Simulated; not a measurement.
Ta2C in space group P4/nmm (No. 129; Ta on 2a, Ta on 2c, C on 2c) at seven volumes, PBEsol in a plane-wave PAW code, shape and atoms relaxed at each. One row is withheld.

| V (Å³/atom) | P (GPa) |
|---|---|
| 11.912 | 30.98 |
| 12.305 | 18.99 |
| 12.698 | 8.75 |
| 13.091 | 0.00 |
| 13.483 | ? |
| 13.876 | -13.81 |
| 14.269 | -19.20 |

Task: Fit the shown pressures and predict the withheld one.

Result: P = (3/2)B₀(x^(7/2) − x^(5/2))[1 + (3/4)(B′ − 4)(x − 1)] with x = (V₀/V)^(2/3). Least squares on the six rows gives V₀ = 13.092 Å³/atom, B₀ = 268 GPa, B′ = 4.27. At V = 13.483, x = 0.9806 and P = -7.41 GPa. The run itself gave -7.46 GPa.

A made-up cell: these elements were put on the sites of a structure type; neither database checked (COD, Materials Project) lists it. COD files the formula under space group No. 164, so this cell is another polymorph or a model. Its standing as an ambient phase is unchecked. The PBEsol relaxation kept the symmetry of its start; of distortions, only those at the zone centre were tested. The run is not spin-polarised. Scalar-relativistic: spin–orbit coupling is off unless named, which matters more the heavier the elements.

Potentials: the earlier of the program's two PAW sets. The files were generated under PBE; for other functionals the program regenerates the frozen cores, and for LDA and PBEsol the local potential too.
